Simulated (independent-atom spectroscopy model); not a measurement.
# Ion backscattering of NaCrP₂S₆

Material: NaCrP₂S₆, density 2.267 g/cm³ (from a DFT-relaxed cell). Calculated for a thin film: kinematic factor at the mean atomic weight, Rutherford cross section in the laboratory frame with L'Ecuyer screening, area = atoms × cross section. Energy loss, isotope splitting and nuclear resonances are left out, resolution is ideal, and atoms about as light as the ion give no peak.

Conditions: 3 MeV ⁷Li ions, scattering angle 150°.

| energy (keV) | assignment | relative intensity | kinematic factor | cross section (b/sr) |
| --- | --- | --- | --- | --- |
| 923 | Na | 7.2 | 0.3077 | 0.152 |
| 1268 | P | 29.1 | 0.4227 | 0.305 |
| 1307 | S | 100.0 | 0.4356 | 0.349 |
| 1807 | Cr | 39.5 | 0.6024 | 0.827 |
